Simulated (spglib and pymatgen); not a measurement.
**BaP3 structure problem**

This cell was written in a non-standard basis with a shifted origin.

```
BaP3
1.0
    4.06892     3.86693     4.42366
   11.80005     0.00000     0.00000
   -9.96895     0.00000    -4.42366
Ba P
2 6
Direct
  0.92271   0.33320   0.73874
  0.92271   0.05006   0.10790
  0.38425   0.29651   0.17656
  0.38425   0.54829   0.59316
  0.46117   0.08675   0.67008
  0.46117   0.83497   0.25348
  0.92271   0.57746   0.39957
  0.92271   0.80580   0.44707
```

Reduce this cell to its standard setting and name the space group.

Monoclinic, point group 2/m, Pearson symbol mS16; the primitive cell holds 8 atoms. Sites, in one of the equivalent choices of origin:

Space group C2/m (No. 12); a = 11.8001 Å, b = 7.7339 Å, c = 4.7877 Å, α = 90.00°, β = 112.49°, γ = 90.00°

```json
[
 {"atom": "Ba", "site": "4i", "symmetry": "m", "x": "0.1738", "y": "0.0000", "z": "0.3154"},
 {"atom": "P", "site": "4i", "symmetry": "m", "x": "0.4096", "y": "0.0000", "z": "0.0238"},
 {"atom": "P", "site": "8j", "symmetry": "1", "x": "0.4176", "y": "0.2308", "z": "0.2917"}
]
```

The structure is the DFT-relaxed one (GGA, GGA+U or r2SCAN) of Materials Project entry mp-7808. Worked out with spglib and pymatgen to 0.01 Å.
